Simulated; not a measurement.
**Fields on a plane of SiSe2 (SiS2 type, space group Ibam)**

```
CELL_PARAMETERS angstrom
     -3.30744     5.63456     2.96628
      3.30744    -5.63456     2.96628
      3.30744     5.63456    -2.96628
ATOMIC_POSITIONS crystal
  Se 0.39015 0.31084 0.70100
  Se 0.89015 0.18916 0.07931
  Se 0.10985 0.81084 0.92069
  Se 0.60985 0.68916 0.29900
  Si 0.25000 0.25000 0.00000
  Si 0.75000 0.75000 0.00000
```

The slice is a (010) plane (indices of the conventional cell) through the point (0.610, 0.689, 0.299) (fractional), spanned by u = [110] and v = [011] in vectors of this cell: u (5.93 Å) and v (6.61 Å, at 90° to u). It covers one period; positions are fractions (u, v).

Atoms on it: Se at (0.50, 0.62); Se at (0.00, 0.00).

Method: PBE (plane waves to 420 eV, PAW, scalar-relativistic). k mesh 8×8×8. Near the nuclei the fields are pseudised (PAW); where an atom keeps semicore shells as valence, they peak there. SiSe2 was relaxed with its symmetry unable to fall. SiSe2 is known in this structure, which is built of chains of edge-sharing SiSe4 tetrahedra. PBE lacks the dispersion forces that hold the chains together, so in this relaxed cell they lie too far apart and the voids between them are too wide.

```
|@@%*++==--::::::::::--==++*%@|
|%%#*++==---::::::::---==++*#%|
|#**+++===------------===+++**|
|+++++====------------====++++|
|++++======================+++|
|=============================|
|============++++++===========|
|------====++++++++++====-----|
|-------===++******++===------|
|::::---==+++*#%%#*+++==---:::|
|:::::---=++*#%@@%#*++=---::::|
|...:::--=++*#@@@@#*++=--:::..|
|....:::-==+*#%@@%#*+==-:::...|
|.....::-==++*#%%#*++==-::....|
|   ...:--==+**##**+==--:...  |
|    ..::--=+++**+++=--::..   |
|     ..::-===++++===-::..    |
|      ..::--======--::..     |
|      ...::--------::...     |
|       ...:::----:::...      |
|..      ....::::::....      .|
|.....     ..........     ....|
|::::...     ......     ...:::|
|--::::..              ..::::-|
|-----::..            ..::----|
|====--::..          ..::--===|
|+++==--:..          ..:--==++|
|*+++==-::..        ..::-==+++|
|#**++==-::...    ...::-==++**|
|%%#*+==--:..........:--==+*#%|
|@@%*++=--::........::--=++*%@|
|@@%#++==-:::......:::-==++#%@|
```
Scale: ten equal steps from -2.57 (start of ' ') to 1.66 (end of '@'), in the order ' .:-=+*#%@'. Values: log₁₀ of the valence density in e/Å³. The map has 29 points along u (one character each, u = 0 at the left) and 32 along v (v = 0 in the bottom row). The scale is logarithmic, as a density can span decades between atoms and voids.

```tsv
v \ u	0.00	0.14	0.28	0.41	0.55	0.69	0.83	0.97
0.88	x	-3.4	-0.5	2.1	2.6	0.0	-1.5	x
0.75	2.7	1.1	-0.9	x	x	-1.1	0.3	2.6
0.62	3.8	3.1	-0.1	x	x	<-4.0	2.7	3.7
0.50	4.4	4.1	2.7	x	x	1.4	4.0	4.4
0.38	4.7	4.6	4.4	4.0	3.9	4.3	4.6	4.7
0.25	3.9	4.2	4.5	4.6	4.7	4.5	4.3	4.0
0.12	x	-2.0	3.6	4.3	4.4	3.9	0.7	x
0.00	x	x	2.0	3.5	3.7	2.6	<-4.0	x
```

Values: electrostatic potential energy of an electron, from the cell's mean, in eV. Points within 1 Å of a nucleus are blanked (x), as the pseudised field means little there. Values under -4 eV are set to -4. The zero, the cell's mean, hangs on the PAW cores.
